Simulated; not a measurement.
A starting guess for CoSn:

```yaml
crystal:
  lattice:
    - [5.27900, 0.00000, 0.00000]
    - [-2.63950, 4.57175, 0.00000]
    - [0.00000, 0.00000, 4.25970]
  atoms:
    - { symbol: Co, position: [0.50000, 0.00000, 0.00000], spin: 3.0 }
    - { symbol: Co, position: [0.50000, 0.50000, 0.00000], spin: 3.0 }
    - { symbol: Co, position: [0.00000, 0.50000, 0.00000], spin: 3.0 }
    - { symbol: Sn, position: [0.00000, 0.00000, 0.00000] }
    - { symbol: Sn, position: [0.33333, 0.66667, 0.50000] }
    - { symbol: Sn, position: [0.66667, 0.33333, 0.50000] }
```

Task: What pressure does DFT-r²SCAN with PAW potentials find here?

Result: -4.2 GPa.

Task: Cell and atoms are relaxed under the start's symmetry. What changes?

Result: The volume shrinks by 3.1 % and the energy changes by -8 meV/atom; space group P6/mmm. Structure at the end of this first relaxation, on a coarse k-mesh:
```yaml
crystal:
  lattice:
    - [5.24326, 0.00000, 0.00000]
    - [-2.62163, 4.54079, 0.00000]
    - [0.00000, 0.00000, 4.18406]
  atoms:
    - { symbol: Co, position: [0.50000, 0.00000, 0.00000] }
    - { symbol: Co, position: [0.50000, 0.50000, 0.00000] }
    - { symbol: Co, position: [0.00000, 0.50000, 0.00000] }
    - { symbol: Sn, position: [0.00000, 0.00000, 0.00000] }
    - { symbol: Sn, position: [0.33333, 0.66667, 0.50000] }
    - { symbol: Sn, position: [0.66667, 0.33333, 0.50000] }
```

The r²SCAN relaxation kept the symmetry of its start. The workflow began spin-polarised and lost its moments. Spin–orbit coupling is left out wherever it is not named.

Potentials: the later of the program's two PAW sets.
